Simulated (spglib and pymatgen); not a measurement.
ZnS structure problem

A powder of ZnS is trigonal.

Simulated powder pattern, Mo Kα, λ = 0.71073 Å (kinematic, ideal powder, no thermal factors, no anomalous dispersion; the 18 strongest lines at most, above 1 %, up to 2θ = 45°):

| 2θ (°) | I/Imax (%) |
|---|---|
| 12.62 | 28 |
| 12.75 | 34 |
| 12.83 | 19 |
| 12.99 | 65 |
| 13.00 | 72 |
| 13.36 | 18 |
| 13.68 | 11 |
| 14.80 | 12 |
| 20.85 | 14 |
| 21.13 | 100 |
| 21.45 | 31 |
| 22.26 | 11 |
| 24.78 | 12 |
| 24.89 | 81 |
| 30.29 | 10 |
| 37.04 | 16 |
| 37.23 | 10 |
| 39.41 | 15 |

What lattice and cell parameters give these lines?

Centring R, a = 3.876 Å, b = 3.876 Å, c = 169.514 Å, α = 90.00°, β = 90.00°, γ = 120.00°. Lines: 12.62° (0 1 -1 14), 12.75° (1 0 -1 16), 12.83° (0 1 -1 17), 12.99° (1 0 -1 19), 13.00° (0 0 0 54), 13.36° (0 1 -1 23), 13.68° (0 1 -1 26), 14.80° (0 1 -1 35), 20.85° (1 0 -1 70), 21.13° (1 1 -2 0), 21.45° (1 0 -1 73), 22.26° (0 1 -1 77), 24.78° (0 1 -1 89), 24.89° (1 1 -2 54)+(0 2 -2 19), 30.29° (0 2 -2 73), 37.04° (3 0 -3 0), 37.23° (2 1 -3 73), 39.41° (3 0 -3 54)+(0 3 -3 54). The structure behind the pattern has space group R3m, hexagonal axes (No. 160); the lines alone need not fix it.

Structure: Materials Project mp-1200836, relaxed with DFT. By spglib and pymatgen, symprec 0.01 Å.
